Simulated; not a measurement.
In plane-wave PAW PBE, B2O3 in the trigonal phase (P3_121; B on 6c, O on 6c, O on 3a) relaxes to a = 4.405 Å, c = 8.896 Å. B has 3 nearest neighbours from 1.37 Å (trigonal planar); O on 6c has 2 nearest neighbours from 1.38 Å (bent); O on 3a has 2 nearest neighbours from 1.37 Å (bent). Its formation energy from the elements is -2.35 eV/atom, with no fitted shifts.

It is gapped at this level: 6.29 eV (indirect).

The first step of the workflow began from a Materials Project structure, measured or hypothetical; the Crystallography Open Database files this formula in space group No. 152, but the cells were not matched. Its standing as an ambient phase is unchecked. The cell was relaxed with PBE under the symmetry of its start; its stability against distortions is not shown here. The references are the lowest solids computed at this level, not always the standard phases (solids in place of the gases).

Potentials: the later of the program's two PAW sets.
